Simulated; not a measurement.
TeO2:
```cif
data_O8Te4
_chemical_formula_sum 'Te4 O8'
_space_group_name_H-M_alt 'P 1'
_space_group_IT_number 1
_cell_length_a 4.29518
_cell_length_b 4.94037
_cell_length_c 8.56497
_cell_angle_alpha 90.000
_cell_angle_beta 90.000
_cell_angle_gamma 90.000
loop_
_space_group_symop_operation_xyz
  'x, y, z'
loop_
_atom_site_label
_atom_site_type_symbol
_atom_site_fract_x
_atom_site_fract_y
_atom_site_fract_z
_atom_site_occupancy
Te1 Te 0.36278 0.02828 0.60159 1
Te2 Te 0.13722 0.97172 0.10159 1
Te3 Te 0.86278 0.47172 0.39841 1
Te4 Te 0.63722 0.52828 0.89841 1
O1 O 0.77801 0.14046 0.54006 1
O2 O 0.72199 0.85954 0.04006 1
O3 O 0.27801 0.35954 0.45994 1
O4 O 0.22199 0.64046 0.95994 1
O5 O 0.18055 0.77099 0.28528 1
O6 O 0.31945 0.22901 0.78528 1
O7 O 0.68055 0.72901 0.71472 1
O8 O 0.81945 0.27099 0.21472 1
```

Relaxed with PBEsol.

### Question
Decompose the optical modes at the zone centre into irreducible representations, and say which are infrared and Raman allowed.

### Answer
Point group 222: Γ_opt = 9A + 8B1 + 8B2 + 8B3. Infrared: B1, B2, B3. Raman: A, B1, B2, B3.

### Question
Assign frequencies (DFPT, PBEsol in a plane-wave PAW code; without the LO–TO term).

### Answer
A 56, B1 85, B2 102, A 115, B3 130, B1 137, B3 143, B2 156, A 157, A 173, B2 178, B1 196, B3 202, A 209, B2 266, B1 275, B3 285, A 293, B2 294, B3 298, B1 346, A 408, B3 412, B1 417, B2 500, A 559, B3 570, B1 628, A 641, B2 661, B2 686, B1 735, B3 776 cm⁻¹.

Subscripts of B labels follow the axes of the standard setting.

Space group P2_12_12_1. The first step of the workflow began from a Materials Project structure, measured or hypothetical; the Crystallography Open Database files this formula in space group No. 19, but the cells were not matched. Its standing as an ambient phase is unchecked. The PBEsol relaxation kept the symmetry of its start; its stability against distortions is not shown here. Scalar-relativistic: spin–orbit coupling is off unless named, which matters more the heavier the elements.

Potentials: the earlier of the program's two PAW sets. The files were generated under PBE; for other functionals the program regenerates the frozen cores, and for LDA and PBEsol the local potential too.
